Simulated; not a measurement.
```yaml
crystal:
  lattice:
    - [4.3293111923, 0.0, 0.0]
    - [0.0, 4.3293111923, 0.0]
    - [0.0, 0.0, 4.3293111923]
  atoms:
    - { symbol: Ra, position: [0.0, 0.0, 0.0] }
    - { symbol: Ag, position: [0.5, 0.5, 0.5] }
basis:
  ecutwfc: 600
  ecutrho_ratio: 5
kpoints:
  mp_grid: { grid: [8, 8, 8] }
hamiltonian:
  xc: pbesol
scf:
  occupations: { method: gaussian, width: 0.05 }
output:
  forces: true
  stress: true
  eigenvalues: true
```

Problem. What does this input ask for?

Solution. It asks for a single-point calculation of RaAg with PBEsol (scalar-relativistic), a cutoff of 600 eV (density cutoff 5 times that), a Γ-centred 8×8×8 mesh and Gaussian smearing of 0.05 eV, without spin polarisation. Forces, stress and eigenvalues are wanted.

Problem. How large is the problem?

Solution. 39 valence electrons, 2721 plane waves at Γ, 48 symmetry operations and 35 irreducible k-points; it took 10 SCF iterations in all.

The structure was built from a prototype; whether the compound forms in it isn't claimed.

Run time: the PBEsol single point behind this (2 atoms in its input) needed 2.5 s of wall time on 4 threads (processor not recorded). The program was a development build.
